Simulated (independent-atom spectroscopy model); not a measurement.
**X-ray fluorescence of Ca₃AlSb₃**

Material: Ca₃AlSb₃, density 4.067 g/cm³ (from a DFT-relaxed cell). Calculated with the Sherman equation for a thick sample under monochromatic light: primary fluorescence only, ideal detector. Only a fixed set of main lines is modelled (Kα, Kβ; from Sc Lℓ, Lη, Lα, Lβ1-4,6,15, Lγ1-3; from Gd Mα and Mβ, which are rough), and Siegbahn partners within 80 eV are merged at their weighted mean. Lines under 1 keV or 0.3 % are left out.

Conditions: 40 keV photons, incidence 45°, take-off 45° from the surface.

```tsv
energy (keV)	assignment	relative intensity	depth (μm)
3.604	Sb Lα1,2	0.66	4.7
3.844	Sb Lβ1	0.40	5.5
26.111	Sb Kα2	53.1	72
26.359	Sb Kα1	100.0	72
29.710	Sb Kβ1,3	31.7	81
30.393	Sb Kβ2	6.2	82
```

The depth is the 1/e sampling depth of each line in this geometry.

No peak is listed for Ca, Al: its lines are not excited, lie outside the range or fall under the cut.
